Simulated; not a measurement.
Gd3InN (antiperovskite structure)

**The experiment.** The Crystallography Open Database holds a cell as deposited of cubic Gd3InN (space group Pm-3m), temperature not stated (2003): a = 4.863 Å, 23.00 Å³/atom.

Method: HSE06, scalar-relativistic; collinear spin; PAW, 420 eV, 4×4×4 k-mesh, Gaussian smearing of 0.05 eV; PAW files: the program's generated set soft_2.

```
Gd In N
1.0
     4.88440    0.00000    0.00000
     0.00000    4.88440    0.00000
     0.00000    0.00000    4.88440
Gd In N
3 1 1
Direct
  0.00000 0.50000 0.50000
  0.50000 0.00000 0.50000
  0.50000 0.50000 0.00000
  0.00000 0.00000 0.00000
  0.50000 0.50000 0.50000
```

The start was a prototype's sites filled with these elements; the Crystallography Open Database holds the compound in this structure.

Magnetic state: ferromagnetic, site spin moments Gd 7.01; In -0.13; N -0.16 μB.

The cell above was scaled in volume, its shape and atoms being fixed by the lattice's symmetry. Energies are counted from the cell above.

The volume is at zero pressure for this level.

| V (Å³/atom) | ΔE (meV/atom) | P (GPa) | largest moment (μB) |
| --- | --- | --- | --- |
| 22.37 | ? | ? | ? |
| 22.84 | 2.1 | 1.7 | 7.01 |
| 23.31 | 0.0 | -0.1 | 7.01 |
| 23.77 | 2.8 | -1.7 | 7.03 |
| 24.24 | 10.0 | -3.2 | 7.04 |

(1) Fill in the withheld row.

(2) What do the points give for the equilibrium volume, the bulk modulus and its pressure derivative (third-order Birch–Murnaghan)?

Answers:

(1) ΔE (meV/atom): 9.9, P (GPa): 3.7, largest moment (μB): 7.00.

(2) V0 = 23.26 Å³/atom, B0 = 86 GPa, B0′ isn't fixed: the energies give 5.6, and a fit of the pressures differs by over 0.35.

B0·V0 = 85.7 GPa × 23.26 Å³ = 12.44 eV/atom sets the scale: near the minimum ΔE ≈ ½ B0 V0 x², with x = V/V0 − 1, and a pressure of 0.9 GPa squeezes the volume by about 1 %. At the ends of the curve: x = −3.8 % predicts 9.1 meV/atom and the run gives 9.9; x = +4.2 % predicts 10.9 meV/atom and the run gives 10.0. The curve is steeper than the parabola on the compressed side and flatter on the expanded side: the bulk modulus rises with pressure.

**Against experiment.** HSE06 gives 4.884 Å and 23.31 Å³/atom, +1.3 % in volume (+0.4 % in length) from the database's cell. The static lattice lacks zero-point motion and thermal expansion, roughly 0.6 to 1.6 % in volume at 300 K (room temperature assumed) by Grüneisen's rule, γ·3k_BT/(B0·V0) with γ of 1 to 2.5, so this level's own overestimate is larger than the figure, nearer 2.0 to 2.9 %.

Scalar-relativistic only: spin–orbit splittings of the heavy atoms' levels are missing. The run wasn't fully tested for a lower electronic state. Pressures of hybrids are less tightly converged. For a metal under a hybrid functional this mesh is coarse. Site moments are of spin, integrated over atomic spheres. Only parallel moments were tried, so the real magnetic order may be another.

Time and hardware: 5 of the runs behind this (HSE06 single point; inputs of 5 atoms) took 86 s to 9.3 min of wall time each (median 92 s), on 4 threads of Arm Neoverse V1. Launch command: `dft run input.yaml --threads 4 --pin off --max-ram 8192MiB --backend cpu --events-out ev --progress --plain --runs-dir out`. The hosts were shared, and the program was a development build.
